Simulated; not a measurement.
NaCl (CsCl type, space group No. 221) under volume change, PBEsol (plane waves, PAW), scaled uniformly.

```json
[
 {"V (Å³/atom)": "18.634", "E − E(relaxed) (meV/atom)": "17.7", "P (GPa)": "3.37", "gap on the k-mesh (eV)": "4.34"},
 {"V (Å³/atom)": "19.249", "E − E(relaxed) (meV/atom)": "7.4", "P (GPa)": "2.05", "gap on the k-mesh (eV)": "4.22"},
 {"V (Å³/atom)": "19.863", "E − E(relaxed) (meV/atom)": "[?]", "P (GPa)": "[?]", "gap on the k-mesh (eV)": "[?]"},
 {"V (Å³/atom)": "20.477", "E − E(relaxed) (meV/atom)": "0.0", "P (GPa)": "0.00", "gap on the k-mesh (eV)": "4.00"},
 {"V (Å³/atom)": "21.092", "E − E(relaxed) (meV/atom)": "1.6", "P (GPa)": "-0.79", "gap on the k-mesh (eV)": "3.90"},
 {"V (Å³/atom)": "21.706", "E − E(relaxed) (meV/atom)": "5.9", "P (GPa)": "-1.46", "gap on the k-mesh (eV)": "3.81"},
 {"V (Å³/atom)": "22.320", "E − E(relaxed) (meV/atom)": "[?]", "P (GPa)": "[?]", "gap on the k-mesh (eV)": "[?]"}
]
```

### Question
What belongs in the gaps?

### Answer

- 19.863, E − E(relaxed) (meV/atom): 1.7
- 19.863, P (GPa): 0.94
- 19.863, gap on the k-mesh (eV): 4.10
- 22.320, E − E(relaxed) (meV/atom): 12.6
- 22.320, P (GPa): -2.02
- 22.320, gap on the k-mesh (eV): 3.72

### Question
What does a third-order Birch–Murnaghan fit give for V₀, B₀ and B′?

### Answer
V₀ = 20.48 Å³/atom, B₀ = 28.7 GPa, B′ = 4.7.

### Question
How does the gap respond to pressure near equilibrium?

### Answer
dE_g/d ln V ≈ -3.4 eV, so dE_g/dP = −(dE_g/d ln V)/B₀ ≈ 120 meV/GPa (for the gap sampled on this mesh).

Space group Pm-3m (CsCl type). This is a known high-pressure phase of the composition, computed here at zero pressure and temperature. The cell was relaxed with PBEsol under the symmetry of its start. At this level the phase is dynamically unstable (imaginary phonons).

Potentials: the later of the program's two PAW sets.
